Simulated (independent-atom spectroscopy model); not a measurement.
**Microprobe k-ratios of LiCoC₂O₆**

Material: LiCoC₂O₆, density 3.236 g/cm³ (from a DFT-relaxed cell). k-ratios are calculated against notional pure-element standards by Monte Carlo with 8000 tracks; absorption is included, secondary fluorescence is not, and H to Be give no line. Absorption of lines under 1 keV comes from tables that are poor there, so their k-ratios are uncertain by tens of per cent; lines near an edge of the matrix are ill-defined too.

Input settings:

```yaml
task: "epma"
elements: ["Li", "Co", "C", "O"]
counts: [1, 1, 2, 6]
density: 3.236   # g/cm^3
beam_energy: 15.0   # keV
take_off_angle: 40   # deg
```

Beam 15 keV at normal incidence, take-off angle 40°.

| line | mass share (%) | k-ratio | k / mass fraction | escaping fraction | mean depth (nm) |
| --- | --- | --- | --- | --- | --- |
| Co Kα | 31.7 | 0.260 | 0.82 | 0.99 | 380 |
| C Kα | 12.9 | 0.0580 | 0.45 | 0.18 | 640 |
| O Kα | 51.6 | 0.325 | 0.63 | 0.40 | 630 |

Run: 0.62 s of CPU time on 1 thread of Intel(R) Xeon(R) Processor @ 2.60GHz (shared host), peak memory 0.87 GiB. The time includes the standards where they had not yet been cached.
